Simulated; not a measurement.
KNbO3 (space group R3m)

```
CELL_PARAMETERS angstrom
      2.84008     1.63972     2.32818
     -2.84008     1.63972     2.32818
      0.00000    -3.27944     2.32818
ATOMIC_POSITIONS crystal
  K  0.98615 0.98615 0.98615
  Nb 0.49847 0.49847 0.49847
  O  0.96741 0.47072 0.47072
  O  0.47072 0.96741 0.47072
  O  0.47072 0.47072 0.96741
```

Grid over V/V₀ and (c/a)/(c/a)₀, subscript 0 meaning the relaxed cell; the conventional c axis lies along z; no internal relaxation.

Computed with r2SCAN (plane waves to 500 eV, PAW, scalar-relativistic). k mesh 8×8×8 (Γ-centred), Fermi-Dirac smearing 0.05 eV. Compression counts positive. As the atoms are clamped, bonds stretch with the cell, which overstates energies and stresses. KNbO3 is run without spin polarisation. KNbO3 was relaxed with its symmetry unable to fall. This rhombohedral structure is the low-temperature phase of KNbO3; at room temperature the crystal is orthorhombic (space group No. 38), and on heating it turns tetragonal (No. 99).

At one point of the scan the stress tensor (GPa) is:

```
   -3.0      0.0      0.0
    0.0     -3.0      0.0
    0.0      0.0      4.6
```

**Question.** Which point is it?
A) V/V₀ = 1.040, (c/a)/(c/a)₀ = 0.920
B) V/V₀ = 1.000, (c/a)/(c/a)₀ = 0.960
C) V/V₀ = 1.000, (c/a)/(c/a)₀ = 0.920
D) V/V₀ = 1.040, (c/a)/(c/a)₀ = 1.000

**Answer.** B, V/V₀ = 1.000, (c/a)/(c/a)₀ = 0.960

(A scan under strain: stresses follow from slopes of the energy per volume, elastic moduli from its curvatures.)
